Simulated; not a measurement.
ZnGeP$_{2}$ (chalcopyrite)

```
ZnGeP2
1.0
   -2.74995     2.74995     5.42220
    2.74995    -2.74995     5.42220
    2.74995     2.74995    -5.42220
Zn Ge P
2 2 4
Direct
  0.75000   0.25000   0.50000
  0.00000   0.00000   0.00000
  0.25000   0.75000   0.50000
  0.50000   0.50000   0.00000
  0.12838   0.12500   0.50338
  0.62162   0.62500   0.49662
  0.37500   0.87162   0.99662
  0.87500   0.37838   0.00338
```

The slice is a (001) plane (indices of the conventional cell) through the point (0.128, 0.125, 0.503) (fractional), spanned by u = [101] and v = [011] in vectors of this cell: u (5.50 Å) and v (5.50 Å, at 90° to u). It covers one period; positions are fractions (u, v).

Calculation: PBE (plane waves to 420 eV, PAW, scalar-relativistic). k mesh 9×9×9. Inside the PAW spheres the values are not all-electron values, and peaks at nuclei hang on which shells count as valence. Relaxed ZnGeP2 has the space group of a phase filed in the COD or a table of measured cells, and wasn't matched to it further. ZnGeP2 was relaxed with its symmetry unable to fall.

### Question
Predict the map of the electrostatic potential energy of an electron, from the cell's mean on the slice.

### Answer
```
|xxxxxxxx--##%%@@@@@@@@@@@@@@@@%%--xxxxxx|
|xxxxxxxx==##%%%%@@@@@@@@@@@@%%%%++xxxxxx|
|xxxxxx--++**##%%%%@@@@@@@@%%%%##**==xxxx|
|::--==********##%%%%@@@@%%%%######**++--|
|######********##########%%########%%%%##|
|@@%%%%##******++==--::==++######%%%%%%@@|
|@@@@%%%%##**++::xxxxxxxx  ==##%%%%%%@@@@|
|@@@@@@%%%%##==xxxxxxxxxxxx  **%%@@@@@@@@|
|@@@@@@@@%%**::xxxxxxxxxxxxxx==%%@@@@@@@@|
|@@@@@@@@%%**..xxxxxxxxxxxxxx==%%@@@@@@@@|
|@@@@@@@@%%**::xxxxxxxxxxxxxx==%%@@@@@@@@|
|@@@@@@%%%%##==xxxxxxxxxxxx  **%%@@@@@@@@|
|@@@@%%%%##**++::xxxxxxxx  ==##%%%%@@@@@@|
|@@%%%%##******++==--::==++######%%%%%%@@|
|######********##########%%########%%%%##|
|::--==********##%%%%@@@@%%%%######**++--|
|xxxxxx--++**##%%%%@@@@@@@@%%%%##**==xxxx|
|xxxxxxxx==##%%%%@@@@@@@@@@@@%%%%++xxxxxx|
|xxxxxxxx--##%%@@@@@@@@@@@@@@@@##--xxxxxx|
|xxxxxxxx::##%%@@@@@@@@@@@@@@@@##--xxxxxx|
```
Scale: ten equal steps from -1.00 (start of ' ') to 7.92 (end of '@'), in the order ' .:-=+*#%@'. Values: electrostatic potential energy of an electron, from the cell's mean, in eV. The map has 20 points along u (two characters each, u = 0 at the left) and 20 along v (v = 0 in the bottom row). Points within 1 Å of a nucleus are blanked (x), as the pseudised field means little there. Values under -1 eV are set to -1. The zero, the cell's mean, hangs on the PAW cores.
